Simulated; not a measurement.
A geometry of P away from equilibrium: the start of the relaxation of a relaxed P cell displaced along its unstable phonon at q = (½, ½, ½) of its primitive reciprocal cell (212i cm⁻¹), largest move 0.15 Å. Method: PBE (plane waves to 420 eV, PAW, scalar-relativistic). Γ-centred k-mesh 13×13×13 on the run's cell (coarser than for final values), Fermi–Dirac smearing 0.05 eV.

```xyz
2
Lattice="4.8983 0.0000 0.0000 2.4492 2.4492 0.0000 2.4492 0.0000 2.4492" Properties=species:S:1:pos:R:3:forces:R:3 pbc="T T T" free_energy=-1511.129 pressure_GPa=7.2
P      6.1229     1.2246     1.3746    0.0000    0.0000   -1.0599
P      3.6737     1.2246     1.0746    0.0000    0.0000    1.0599
```

Positions in Å, forces in eV/Å, free energy of the cell in eV (comparable only within this code, potentials and settings). Largest force: 1.06 eV/Å, on P1, P2 (atoms numbered as listed); the geometry lies 0.03 eV/atom above the end of its relaxation.

No spin polarisation in the result.

The run could not lose the symmetry of its start: the end is stationary, and may be a saddle point rather than a minimum.

The end of the path is a generated cell of P: the first start was made by placing the elements on the sites of a structure type, and the end was not matched to a known phase here, so it may be hypothetical. Known forms of P include space group No. 64.
